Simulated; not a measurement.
The relaxed structure here is a generated cell of Pb: the first start was made by placing the elements on the sites of a structure type, and the end was not matched to a known phase here, so it may be hypothetical. Known forms of Pb include space group No. 225.

One stationary structure of Pb. Space group P6/mmm (No. 191), AFLOW prototype A_hP1_191_a (A_f, as in Sn). The numbers are results of r2SCAN (plane waves to 500 eV, PAW, scalar-relativistic), not measurements.

```cif
data_Pb
_chemical_formula_sum 'Pb1'
_space_group_name_H-M_alt 'P 1'
_space_group_IT_number 1
_cell_length_a 3.38598
_cell_length_b 3.38598
_cell_length_c 3.23189
_cell_angle_alpha 90.000
_cell_angle_beta 90.000
_cell_angle_gamma 120.014
loop_
_space_group_symop_operation_xyz
  'x, y, z'
loop_
_atom_site_label
_atom_site_type_symbol
_atom_site_fract_x
_atom_site_fract_y
_atom_site_fract_z
_atom_site_occupancy
Pb1 Pb 0.00000 0.00000 0.00000 1
```

| Item | Result |
|---|---|
| Volume per atom | 32.08 Å³ |
| Band gap | no gap (metallic) |
| Density of states at the Fermi level | about 0.49 states/eV/atom (0.05 eV Fermi–Dirac broadening, 16×16×14 k-mesh) |
| Shortest distances | Pb–Pb 3.23 Å |
| k-mesh | 16×16×14 |

No spin polarisation in the result.

The run could not lose the symmetry of its start, so the end can be a saddle point.

It was reached from a disturbed copy of a Pm-3m (No. 221) cell (simple cubic type), against which it lies -0.07 eV/atom.
